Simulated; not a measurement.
Unnamed-code input:

Unnamed-code input:
```yaml
crystal:
  lattice:
    - [10.8485752524, 0.0, 0.0]
    - [0.0, 10.8485752524, 0.0]
    - [0.0, 0.0, 5.3627226223]
  atoms:
    - { symbol: Hf, position: [0.7162304297, 0.8188402217, 0.5048859696] }
    - { symbol: Hf, position: [0.6811597783, 0.2162304297, 0.0048859696] }
    - { symbol: Hf, position: [0.2837695703, 0.1811597783, 0.5048859696] }
    - { symbol: Hf, position: [0.3188402217, 0.7837695703, 0.0048859696] }
    - { symbol: Hf, position: [0.7837695703, 0.6811597783, 0.9951140304] }
    - { symbol: Hf, position: [0.8188402217, 0.2837695703, 0.4951140304] }
    - { symbol: Hf, position: [0.2162304297, 0.3188402217, 0.9951140304] }
    - { symbol: Hf, position: [0.1811597783, 0.7162304297, 0.4951140304] }
    - { symbol: Hf, position: [0.6405715882, 0.4730449658, 0.7208272012] }
    - { symbol: Hf, position: [0.0269550342, 0.1405715882, 0.2208272012] }
    - { symbol: Hf, position: [0.3594284118, 0.5269550342, 0.7208272012] }
    - { symbol: Hf, position: [0.9730449658, 0.8594284118, 0.2208272012] }
    - { symbol: Hf, position: [0.8594284118, 0.0269550342, 0.7791727988] }
    - { symbol: Hf, position: [0.4730449658, 0.3594284118, 0.2791727988] }
    - { symbol: Hf, position: [0.1405715882, 0.9730449658, 0.7791727988] }
    - { symbol: Hf, position: [0.5269550342, 0.6405715882, 0.2791727988] }
    - { symbol: Hf, position: [0.6067489499, 0.9182165989, 0.0268292687] }
    - { symbol: Hf, position: [0.5817834011, 0.1067489499, 0.5268292687] }
    - { symbol: Hf, position: [0.3932510501, 0.0817834011, 0.0268292687] }
    - { symbol: Hf, position: [0.4182165989, 0.8932510501, 0.5268292687] }
    - { symbol: Hf, position: [0.8932510501, 0.5817834011, 0.4731707313] }
    - { symbol: Hf, position: [0.9182165989, 0.3932510501, 0.9731707313] }
    - { symbol: Hf, position: [0.1067489499, 0.4182165989, 0.4731707313] }
    - { symbol: Hf, position: [0.0817834011, 0.6067489499, 0.9731707313] }
    - { symbol: Ge, position: [0.7040794971, 0.4589590847, 0.2140257896] }
    - { symbol: Ge, position: [0.0410409153, 0.2040794971, 0.7140257896] }
    - { symbol: Ge, position: [0.2959205029, 0.5410409153, 0.2140257896] }
    - { symbol: Ge, position: [0.9589590847, 0.7959205029, 0.7140257896] }
    - { symbol: Ge, position: [0.7959205029, 0.0410409153, 0.2859742104] }
    - { symbol: Ge, position: [0.4589590847, 0.2959205029, 0.7859742104] }
    - { symbol: Ge, position: [0.2040794971, 0.9589590847, 0.2859742104] }
    - { symbol: Ge, position: [0.5410409153, 0.7040794971, 0.7859742104] }
kpoints:
  mp_grid: { grid: [4, 4, 8] }
  band_path:
    path:
      - [[0.0, 0.0, 0.0], [0.0, 0.5, 0.0], [0.5, 0.5, 0.0], [0.0, 0.0, 0.0], [0.0, 0.0, 0.5], [0.0, 0.5, 0.5], [0.5, 0.5, 0.5], [0.0, 0.0, 0.5]]  # Γ-X-M-Γ-Z-R-A-Z
      - [[0.0, 0.5, 0.0], [0.0, 0.5, 0.5]]  # X-R
      - [[0.5, 0.5, 0.0], [0.5, 0.5, 0.5]]  # M-A
    npoints: 7
basis: { xc_grid: 2 }
hamiltonian:
  xc: pbesol
  pseudopotentials: { kind: paw }
scf:
  n_extra_bands: 40
  convergence: { dr2_threshold: 0.0000000001 }
  occupations: { method: gaussian, width: 0.05 }
checkpoint: { write: metal.run }
output:
  forces: true
  stress: true
  eigenvalues: true
  cutoff_correction: 700 eV
  dos:
    e_range: [-15.0, 12.0]
    de: 0.05
    nscf_kmesh: { grid: [6, 6, 12] }
    projected: { site_lists: { cell: [Ge, Hf] } }
```

Output (shortened):

```
Pseudopotentials: kind: paw
Pseudopotential: Hf, paw, valence charge 26
Pseudopotential: Ge, paw, valence charge 14
Functional definition: PBEsol
Crystal: 32 atoms, lattice volume = 631.147 Å³
Basis set: ecut = 420 eV, 12321 PW (Γ), exchange–correlation on 150×150×72 points (8 copies of the dense FFT grid, shifted against one another)
Bands: 408, of which v1, the nominal top of the filled ones, is band 368 counted from 1 (367 counted from 0)
Symmetry: 8 space group operations
Space group: P42/n (ITA 86), of the structure as read, at distance tolerance 8.6e-5 Å
k-points: 30 of 128
PAW frozen core: Hf, regenerated for the run's functional, and the local potential with it
PAW frozen core: Ge, regenerated for the run's functional, and the local potential with it
Initial wavefunctions: pseudopotential atomic-orbital guess
Eigensolver: davidson
Functional: x = pbesol(κ = 0.804, μ = 0.12345679012345678), c = pbesol(β = 0.046)
all-band conjugate gradients solve this SCF's bands
SCF 1 converged in 15 iterations: F = -408397.093773 eV  dr2 = 1.65e-11
SCF converged after 15 iterations
Free energy (F): -408397.093773 eV
Harris-Foulkes:  -408397.093773 eV  (|F-HF|=5.82e-11)
Internal energy: -408397.061698 eV  (E = F + TS)
E sigma→0 (E₀):  -408397.077735 eV
Entropy (-TS):   -0.032074 eV (-1.002 meV/atom)
Estimated correction to a cutoff of 700 eV: -0.041424 eV
Fermi energy:    19.192880 eV
--- Per-component energies (eV) ---
  E_band       = 715.296375
  E_kinetic    = 11103.645787
  E_local      = -135981.811738  (includes V_loc(G=0)·N_el)
  E_nonlocal   = -26361.862413
  E_hartree    = 63661.534267
  E_xc         = -7762.617092
  E_vxc        = -6925.095995  (∫ρ·V_xc dr)
  E_paw        = -179208.446308  (= ΣΔE_a)
  E_vpaw       = 31557.349490  (= ΣTr[D̂ρ^β])
  E_aug_tail   = 0.002538  (compensation charges beyond the density's cutoff)
  E_ewald      = -133884.876425
  E_core_change = 37.369688  (= ΣΔE_core)
  E_smearing   = -0.032074  (= −TS)
  E_closure    =  0.000000  (closes the sum)
  Σ components = -408397.093773   (vs F -408397.093773, Δ=0.00e0)
--- Forces (eV/Å), atoms counted from 1 ---
  atom   1  Hf     0.00091792     0.00160425    -0.00058349
  atom   2  Hf    -0.00160425     0.00091792    -0.00058349
  atom   3  Hf    -0.00091792    -0.00160425    -0.00058349
  atom   4  Hf     0.00160425    -0.00091792    -0.00058349
  atom   5  Hf    -0.00091792    -0.00160425     0.00058349
  atom   6  Hf     0.00160425    -0.00091792     0.00058349
  atom   7  Hf     0.00091792     0.00160425     0.00058349
  atom   8  Hf    -0.00160425     0.00091792     0.00058349
  atom   9  Hf     0.00071012     0.00118184     0.00018701
  atom  10  Hf    -0.00118184     0.00071012     0.00018701
  atom  11  Hf    -0.00071012    -0.00118184     0.00018701
  atom  12  Hf     0.00118184    -0.00071012     0.00018701
  atom  13  Hf    -0.00071012    -0.00118184    -0.00018701
  atom  14  Hf     0.00118184    -0.00071012    -0.00018701
  atom  15  Hf     0.00071012     0.00118184    -0.00018701
  atom  16  Hf    -0.00118184     0.00071012    -0.00018701
  atom  17  Hf     0.00116097    -0.00061303     0.00010055
  atom  18  Hf     0.00061303     0.00116097     0.00010055
  atom  19  Hf    -0.00116097     0.00061303     0.00010055
  atom  20  Hf    -0.00061303    -0.00116097     0.00010055
  atom  21  Hf    -0.00116097     0.00061303    -0.00010055
  atom  22  Hf    -0.00061303    -0.00116097    -0.00010055
  atom  23  Hf     0.00116097    -0.00061303    -0.00010055
  atom  24  Hf     0.00061303     0.00116097    -0.00010055
  atom  25  Ge     0.00089374    -0.00011592     0.00078277
  atom  26  Ge     0.00011592     0.00089374     0.00078277
  atom  27  Ge    -0.00089374     0.00011592     0.00078277
  atom  28  Ge    -0.00011592    -0.00089374     0.00078277
  atom  29  Ge    -0.00089374     0.00011592    -0.00078277
  atom  30  Ge    -0.00011592    -0.00089374    -0.00078277
  atom  31  Ge     0.00089374    -0.00011592    -0.00078277
  atom  32  Ge     0.00011592     0.00089374    -0.00078277
  max |Σ_I F_I| component: 7.48e-18 eV/Å
--- Stress (GPa, compression-positive) ---
        0.000971       0.000000       0.000000
        0.000000       0.000971       0.000000
        0.000000       0.000000       0.001375
  P = ⅓ Tr σ = 0.0011 GPa (0.011 kbar)
  The stress holds the Pulay correction. Without it, at fixed plane waves, as pw.x and ABINIT print it: P = -0.0403 GPa
  The stress includes an estimate of the error left by incomplete SCF convergence (largest component 0.0000 GPa).
--- Band table (eV; the first three rows and the last of 30) ---
  k-point 0: bands = ["-42.4076", "-42.4058", "-42.3881", "-42.3875", "-42.3842", "-42.3842", "-42.3835", "-42.3835", "-42.2904", "-42.2882", "-42.2724", "-42.2709", "-42.2536", "-42.2536", "-42.2511", "-42.2511", "-42.1611", "-42.1587", "-42.1587", …
  k-point 1: bands = ["-42.4072", "-42.4055", "-42.3884", "-42.3879", "-42.3842", "-42.3842", "-42.3834", "-42.3834", "-42.2895", "-42.2874", "-42.2728", "-42.2715", "-42.2532", "-42.2532", "-42.2510", "-42.2510", "-42.1606", "-42.1583", "-42.1583", …
  k-point 2: bands = ["-42.4061", "-42.4047", "-42.3892", "-42.3889", "-42.3842", "-42.3842", "-42.3834", "-42.3834", "-42.2871", "-42.2853", "-42.2741", "-42.2732", "-42.2524", "-42.2524", "-42.2507", "-42.2507", "-42.1588", "-42.1571", "-42.1571", …
  k-point 29: bands = ["-42.4038", "-42.4038", "-42.3911", "-42.3899", "-42.3841", "-42.3841", "-42.3835", "-42.3835", "-42.2797", "-42.2797", "-42.2791", "-42.2791", "-42.2513", "-42.2512", "-42.2506", "-42.2502", "-42.1539", "-42.1536", "-42.1536", …
  band table: 408 of 408 bands, residual norms ≤ 1.0e-3 eV
```

Cost: around 90 core-minutes (rough) on shared cores.

Space group P4_2/n. The first step of the workflow began from a Materials Project structure, measured or hypothetical; the Crystallography Open Database copy checked does not list it. Whether it is the stable phase at ambient conditions was not checked. The PBEsol relaxation kept the symmetry of its start; its stability against distortions is not shown here. The run is not spin-polarised. Spin–orbit coupling is left out wherever it is not named.

Potentials: the later of the program's two PAW sets.

The unnamed code is a plane-wave DFT program.
